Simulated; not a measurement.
CaGaGeH:
```yaml
crystal:
  lattice:
    - [4.05464, 0.00000, 0.00000]
    - [-2.02732, 3.51142, 0.00000]
    - [0.00000, 0.00000, 4.56616]
  atoms:
    - { symbol: Ca, position: [0.33333, 0.66667, 0.99561] }
    - { symbol: Ga, position: [0.00000, 0.00000, 0.56239] }
    - { symbol: Ge, position: [0.66667, 0.33333, 0.42185] }
    - { symbol: H, position: [0.00000, 0.00000, 0.93895] }
```

Relaxed with LDA.

Question: Decompose the optical modes at the zone centre into irreducible representations, and say which are infrared and Raman allowed.

Answer: Point group 3m: Γ_opt = 3A1 + 3E. Infrared: A1, E. Raman: A1, E.

Question: Assign frequencies (DFPT, LDA (plane waves, PAW); without the LO–TO term).

Answer: A1 156, E 156, A1 171, E 268, E 758, A1 1225 cm⁻¹.

Space group P3m1. The workflow started from a Materials Project entry (that database holds measured and hypothetical structures alike); the Crystallography Open Database files this formula in space group No. 156, but the cells were not matched. Whether it is the stable phase at ambient conditions was not checked. The LDA relaxation kept the symmetry of its start; of distortions, only those at the zone centre were tested.

Potentials: the later of the program's two PAW sets.
